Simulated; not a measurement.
**SrHfN$_{2}$: Hf jump into a vacancy**

Method: DFT PBE, scalar-relativistic, plane waves, PAW. Settings: plane waves to 420 eV, k-mesh 6×6×4 (Γ-centred), Gaussian smearing 0.05 eV. Spin–orbit coupling is left out, which can shift energies with elements as heavy as these. No spin polarisation.

The perfect supercell:

```
Sr Hf N
1.0
    -6.71812    0.00000    0.00000
    -3.35906    5.81807    0.00000
    -3.35906    1.93936   -5.91951
Sr Hf N
4 4 8
Direct
  0.00000 0.50000 0.00000
  0.00000 0.00000 0.00000
  0.50000 0.50000 0.00000
  0.50000 0.00000 0.00000
  0.00000 0.50000 0.50000
  0.00000 0.00000 0.50000
  0.50000 0.50000 0.50000
  0.50000 0.00000 0.50000
  0.73300 0.23300 0.30099
  0.73300 0.73300 0.30099
  0.23300 0.23300 0.30099
  0.23300 0.73300 0.30099
  0.26700 0.76700 0.69901
  0.26700 0.26700 0.69901
  0.76700 0.76700 0.69901
  0.76700 0.26700 0.69901
```

Atom 5 (Hf) is removed, leaving a vacancy without charge, and atom 7 jumps 3.36 Å into it. The vacancy and the half-way point are each relaxed at fixed cell, keeping their symmetry. The supercell is small, and one in 4 of its Hf atoms is missing. It repeats after two jumps, so the jumping atom has a vacancy on both sides, which can shift the barrier from that beside a lone vacancy. The vacancy cell reads metallic on the mesh, and any unpaired electron is treated without spin.

Problem. How high does the half-way point lie?

Solution. 3.69 eV above the relaxed vacancy, with the jumping atom 0.00 Å off the straight line, where the cell's symmetry pins it, so a bent path, which could be lower, wasn't tried. This is the barrier if that point is a first-order saddle, which wasn't checked.

Cost: 2 runs of about 18 core-minutes in all, on Intel Xeon 6975P-C (Granite Rapids) (shared hosts).